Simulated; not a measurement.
Input file for the program:

Input:
```yaml
crystal:
  lattice:
    - [1.8781910556, 1.0843741116, 3.5147445524]
    - [-1.8781910556, 1.0843741116, 3.5147445524]
    - [0.0, -2.1687482231, 3.5147445524]
  atoms:
    - { symbol: As, position: [0.226, 0.226, 0.226] }
    - { symbol: As, position: [0.774, 0.774, 0.774] }
kpoints:
  mp_grid: { grid: [8, 8, 8] }
basis: { xc_grid: 2 }
hamiltonian:
  xc: lda
  pseudopotentials: { paw: { folder: ./paw }, kind: paw }
scf:
  occupations: { method: gaussian, width: 0.05 }
relax:
  f_tol: 0.02
  max_steps: 150
  cell: {}
output: { eigenvalues: true }
```

Output (shortened):

```
Pseudopotential: As, paw, valence charge 15
Functional definition: SPW92
Crystal: 2 atoms, lattice volume = 42.950 Å³
Basis set: ecut = 420 eV, 845 PW (Γ), exchange–correlation on 60×60×60 points (8 copies of the dense FFT grid, shifted against one another)
Bands: 19, of which v1, the nominal top of the filled ones, is band 15 counted from 1 (14 counted from 0)
Symmetry: 12 space group operations
Space group: R-3m (ITA 166), of the structure as read, at distance tolerance 3.5e-5 Å
k-points: 65 of 512
SCF 1 converged in 7 iterations: F = -9547.340566 eV  dr2 = 6.42e-10
relax step   1: F+E_penalty+E_count = -9547.34056573 eV  Δ(F+E_penalty+E_count) = +0.000e0 eV  max|allowed force component| = 2.616e-1 eV/Å  Δτ_max = 0.0000 Å  P = -1.130 GPa  Ω = 42.950 Å³  (7 SCF iters, dr2 threshold 1.00e-7 eV, accepted)
Crystal: 2 atoms, lattice volume = 39.734 Å³
Basis set: ecut = 420 eV, 773 PW (Γ), exchange–correlation on 60×60×60 points (8 copies of the dense FFT grid, shifted against one another)
SCF 2 converged in 6 iterations: F = -9547.348134 eV  dr2 = 1.68e-9
relax step   2: F+E_penalty+E_count = -9547.34813421 eV  Δ(F+E_penalty+E_count) = -7.568e-3 eV  max|allowed force component| = 1.818e-1 eV/Å  Δτ_max = 0.0659 Å  P = +1.714 GPa  Ω = 39.734 Å³  energy of the carried Pulay correction = +7.403e-4 eV  (6 SCF …
Crystal: 2 atoms, lattice volume = 41.053 Å³
Basis set: ecut = 420 eV, 809 PW (Γ), exchange–correlation on 60×60×60 points (8 copies of the dense FFT grid, shifted against one another)
SCF 3 converged in 6 iterations: F = -9547.362216 eV  dr2 = 2.80e-10
relax step   3: F+E_penalty+E_count = -9547.36221554 eV  Δ(F+E_penalty+E_count) = -1.408e-2 eV  max|allowed force component| = 3.651e-2 eV/Å  Δτ_max = 0.0237 Å  P = -0.117 GPa  Ω = 41.053 Å³  energy of the carried Pulay correction = +4.298e-4 eV  (6 SCF …
Crystal: 2 atoms, lattice volume = 40.962 Å³
SCF 4 converged in 6 iterations: F = -9547.364588 eV  dr2 = 1.36e-11
relax step   4: F+E_penalty+E_count = -9547.36458763 eV  Δ(F+E_penalty+E_count) = -2.372e-3 eV  max|allowed force component| = 1.978e-2 eV/Å  Δτ_max = 0.0007 Å  P = -0.077 GPa  Ω = 40.962 Å³  energy of the carried Pulay correction = +4.508e-4 eV  (6 SCF …
Crystal: 2 atoms, lattice volume = 40.707 Å³
SCF 5 converged in 6 iterations: F = -9547.360853 eV  dr2 = 1.43e-10
relax step   5: F+E_penalty+E_count = -9547.36085291 eV  Δ(F+E_penalty+E_count) = +3.735e-3 eV  max|allowed force component| = 1.083e-1 eV/Å  Δτ_max = 0.0002 Å  P = -0.053 GPa  Ω = 40.707 Å³  energy of the carried Pulay correction = +5.103e-4 eV  (6 SCF …
Crystal: 2 atoms, lattice volume = 40.840 Å³
SCF 6 converged in 7 iterations: F = -9547.365084 eV  dr2 = 5.72e-13
relax step   6: F+E_penalty+E_count = -9547.36508389 eV  Δ(F+E_penalty+E_count) = -4.963e-4 eV  max|allowed force component| = 1.964e-3 eV/Å  Δτ_max = 0.0012 Å  P = -0.007 GPa  Ω = 40.840 Å³  energy of the carried Pulay correction = +4.794e-4 eV  (7 SCF iters, accepted)
Crystal: 2 atoms, lattice volume = 40.840 Å³
Basis set: ecut = 420 eV, 809 PW (Γ), exchange–correlation on 54×54×54 points (8 copies of the dense FFT grid, shifted against one another)
SCF 7 converged in 6 iterations: F = -9547.364711 eV  dr2 = 1.39e-13
relax step   7: F+E_penalty+E_count = -9547.36471070 eV  Δ(F+E_penalty+E_count) = +3.732e-4 eV  max|allowed force component| = 2.107e-3 eV/Å  Δτ_max = 0.0000 Å  P = -0.012 GPa  Ω = 40.840 Å³  stress off target by 5.76e-2 GPa  SCF on the basis re-selected at …
Crystal: 2 atoms, lattice volume = 40.807 Å³
Basis set: ecut = 420 eV, 797 PW (Γ), exchange–correlation on 54×54×54 points (8 copies of the dense FFT grid, shifted against one another)
SCF 8 converged in 6 iterations: F = -9547.364728 eV  dr2 = 3.82e-13
relax step   8: F+E_penalty+E_count = -9547.36472822 eV  Δ(F+E_penalty+E_count) = -1.752e-5 eV  max|allowed force component| = 1.291e-3 eV/Å  Δτ_max = 0.0006 Å  P = +0.009 GPa  Ω = 40.807 Å³  energy of the carried Pulay correction = +7.564e-6 eV  (6 SCF …
Crystal: 2 atoms, lattice volume = 40.807 Å³
SCF 9 converged in 7 iterations: F = -9547.364722 eV  dr2 = 1.73e-17
relax step   9: F+E_penalty+E_count = -9547.36472162 eV  Δ(F+E_penalty+E_count) = +6.591e-6 eV  max|allowed force component| = 1.291e-3 eV/Å  Δτ_max = 0.0000 Å  P = +0.009 GPa  Ω = 40.807 Å³  stress off target by 1.20e-2 GPa  SCF on the basis re-selected at …
SCF converged after 7 iterations
Stability not checked: this state was not tested for a lower state beside it, because too few of the mixer's solves of this state at the end of the SCF gave a …
Free energy (F): -9547.364722 eV
Harris-Foulkes:  -9547.364722 eV  (|F-HF|=1.82e-12)
Internal energy: -9547.364271 eV  (E = F + TS)
E sigma→0 (E₀):  -9547.364496 eV
Entropy (-TS):   -0.000451 eV (-0.225 meV/atom)
Fermi energy:    10.793274 eV
--- Per-component energies (eV) ---
  E_band       = -472.229453
  E_kinetic    = 195.136774
  E_local      = -3751.463208  (includes V_loc(G=0)·N_el)
  E_nonlocal   = -778.523855
  E_hartree    = 2123.721401
  E_xc         = -140.667348
  E_vxc        = -148.196580  (∫ρ·V_xc dr)
  E_paw        = -3864.472539  (= ΣΔE_a)
  E_vpaw       = -236.625374  (= ΣTr[D̂ρ^β])
  E_aug_tail   = -0.000013  (compensation charges beyond the density's cutoff)
  E_ewald      = -3335.245941
  E_core_change = 4.150458  (= ΣΔE_core)
  E_smearing   = -0.000451  (= −TS)
  E_closure    = 0.000000  (closes the sum)
  Σ components = -9547.364722   (vs F -9547.364722, Δ=0.00e0)
--- Forces (eV/Å), atoms counted from 1 ---
  atom   1  As     0.00000000     0.00000000     0.00129146
  atom   2  As     0.00000000     0.00000000    -0.00129146
  max |Σ_I F_I| component: 5.78e-19 eV/Å
--- Stress (GPa, compression-positive) ---
        0.006761       0.000000       0.000000
        0.000000       0.006761       0.000000
        0.000000       0.000000       0.012026
  P = ⅓ Tr σ = 0.0085 GPa (0.085 kbar)
--- Band table (eV; the first three rows and the last of 65) ---
  k-point 0: bands = ["-25.7441", "-25.7441", "-25.6958", "-25.6958", "-25.6677", "-25.6250", "-25.6250", "-25.6148", "-25.5775", "-25.5775", "-4.6478", "5.1431", "8.3496", "8.5565", "8.5565", "12.8231", "13.8614", "13.8614", "17.2075"]
  k-point 1: bands = ["-25.7414", "-25.7392", "-25.6940", "-25.6924", "-25.6660", "-25.6273", "-25.6260", "-25.6178", "-25.5819", "-25.5807", "-4.4333", "4.2664", "8.3275", "8.4612", "8.8392", "12.8674", "13.4223", "13.4989", "16.4219"]
  k-point 2: bands = ["-25.7342", "-25.7254", "-25.6891", "-25.6831", "-25.6611", "-25.6340", "-25.6307", "-25.6249", "-25.5930", "-25.5892", "-3.7965", "2.4791", "8.2256", "8.2711", "9.3514", "12.1255", "12.4900", "12.6176", "16.8396"]
  k-point 64: bands = ["-25.7228", "-25.7228", "-25.6874", "-25.6874", "-25.6587", "-25.6297", "-25.6297", "-25.6226", "-25.6016", "-25.6016", "-2.8892", "0.1926", "8.9217", "8.9217", "9.9651", "11.0078", "11.0078", "12.2444", "19.2503"]
--- Relaxed structure (7 steps of the walk, 6 accepted, 2 SCFs on fresh bases) ---
  F+E_penalty+E_count = -9547.36472162 eV   max|allowed force component| = 1.291e-3 eV/Å   (the final SCF, on the basis selected at the relaxed cell)
  cell:  # Å, volume = 40.8073 Å³
    - [1.8830330181223984, 1.087169619921674, 3.3222417222156824]
    - [-1.8830330181223984, 1.087169619921674, 3.3222417222156824]
    - [0.0, -2.1743392397960863, 3.3222417222311487]
  atoms:
    - { symbol: As, position: [0.23010757625450604, 0.23010757625450604, 0.23010757625450604] }
    - { symbol: As, position: [0.7698924237454938, 0.7698924237454938, 0.769892423745494] }
```

Cost: around 30 core-seconds (rough) on shared cores.

The cell was relaxed with LDA under the symmetry of its start. Scalar-relativistic: spin–orbit coupling is off unless named, which matters more the heavier the elements.

Potentials: the earlier of the program's two PAW sets. The files were generated under PBE; for other functionals the program regenerates the frozen cores, and for LDA and PBEsol the local potential too.

The program is a plane-wave DFT code.
